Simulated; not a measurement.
A starting guess for BAs:

```xyz
2
Lattice="2.9789 0.0000 0.0000 -1.4895 2.5798 0.0000 0.0000 0.0000 2.9073" Properties=species:S:1:pos:R:3 pbc="T T T"
B      0.0000     0.0000     0.0000
As     1.4895     0.8599     1.4536
```

**Question.** What pressure does PBE (plane waves, PAW) find here?

**Answer.** 19.9 GPa.

**Question.** Cell and atoms are relaxed under the start's symmetry. What changes?

**Answer.** The volume grows by 14.5 % and the energy changes by -99 meV/atom; space group P-6m2. Structure at the end of this first relaxation, on a coarse k-mesh:
```xyz
2
Lattice="3.1775 0.0000 0.0000 -1.5888 2.7518 0.0000 0.0000 0.0000 2.9246" Properties=species:S:1:pos:R:3 pbc="T T T"
B      0.0000     0.0000     0.0000
As     1.5888     0.9173     1.4623
```

A made-up cell: these elements were put on the sites of a structure type; neither database checked (COD, Materials Project) lists it. It is not the phase usual at ambient conditions (space group No. 216). The PBE relaxation kept the symmetry of its start; its stability against distortions is not shown here.

Potentials: the earlier of the program's two PAW sets.
